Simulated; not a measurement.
K2NaFeF6:
```yaml
crystal:
  lattice:
    - [0.00000, 4.14355, 4.14355]
    - [4.14355, 0.00000, 4.14355]
    - [4.14355, 4.14355, 0.00000]
  atoms:
    - { symbol: K, position: [0.25000, 0.25000, 0.25000] }
    - { symbol: K, position: [0.75000, 0.75000, 0.75000] }
    - { symbol: Na, position: [0.50000, 0.50000, 0.50000] }
    - { symbol: Fe, position: [0.00000, 0.00000, 0.00000] }
    - { symbol: F, position: [0.76669, 0.76669, 0.23331] }
    - { symbol: F, position: [0.23331, 0.23331, 0.76669] }
    - { symbol: F, position: [0.23331, 0.76669, 0.76669] }
    - { symbol: F, position: [0.76669, 0.23331, 0.23331] }
    - { symbol: F, position: [0.76669, 0.23331, 0.76669] }
    - { symbol: F, position: [0.23331, 0.76669, 0.23331] }
```

Relaxed with r²SCAN. The run started spin-polarised and ended ferromagnetic, with 5.0 μB per cell. Independent-particle spectrum: no excitons, no local fields, no scissors shift; 0.1 eV broadening; ε₁ of the summed bands alone.

Q: Tabulate the dielectric function from r²SCAN (plane waves, PAW).

A: 

```csv
E (eV),ε₁ xx,ε₂ xx
0.0,2.10,0.00
0.5,2.10,0.00
1.0,2.11,0.00
1.5,2.13,0.00
2.0,2.16,0.00
2.5,2.20,0.00
3.0,2.26,0.00
3.5,2.36,0.00
4.0,2.55,0.00
4.5,3.20,0.10
5.0,1.93,1.80
5.5,1.48,0.03
6.0,2.67,0.11
6.5,1.36,0.81
7.0,1.94,0.02
7.5,3.38,1.54
8.0,0.90,0.46
8.5,1.79,0.25
9.0,2.01,0.42
9.5,2.11,0.53
10.0,2.04,0.66
10.5,2.08,0.66
11.0,2.26,0.72
11.5,2.65,1.46
12.0,1.45,2.10
```

With all bands, ε∞ without local fields is 2.27.

Space group Fm-3m. The first step of the workflow began from a Materials Project structure, measured or hypothetical; the Crystallography Open Database copy checked does not list it. Its standing as an ambient phase is unchecked. Symmetry was held in the r²SCAN relaxation; its stability against distortions is not shown here. The final state is ferromagnetic, chosen from 3 collinear starts compared on coarse meshes (ties went to the first, and starts can fall back to one state), not a proven ground state. Other orbital occupations within this spin state were not tried. No Hubbard U is applied.

Potentials: the later of the program's two PAW sets.
